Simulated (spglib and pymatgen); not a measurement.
SiRu in P2₁3

Space group P2₁3 (No. 198); a = b = c = 4.7086 Å, α = β = γ = 90.00°

```csv
atom,site,symmetry,x,y,z
Si,4a,.3.,0.8376,0.8376,0.8376
Ru,4a,.3.,0.1294,0.1294,0.1294
```

List all atoms of the conventional cell.

8 atoms, in fractional coordinates:

| atom | x | y | z |
|---|---|---|---|
| Si | 0.1624 | 0.3376 | 0.6624 |
| Si | 0.3376 | 0.6624 | 0.1624 |
| Si | 0.6624 | 0.1624 | 0.3376 |
| Si | 0.8376 | 0.8376 | 0.8376 |
| Ru | 0.1294 | 0.1294 | 0.1294 |
| Ru | 0.3706 | 0.8706 | 0.6294 |
| Ru | 0.6294 | 0.3706 | 0.8706 |
| Ru | 0.8706 | 0.6294 | 0.3706 |

Structure: Materials Project mp-189, relaxed with DFT. Analysis: spglib and pymatgen, 0.01 Å.
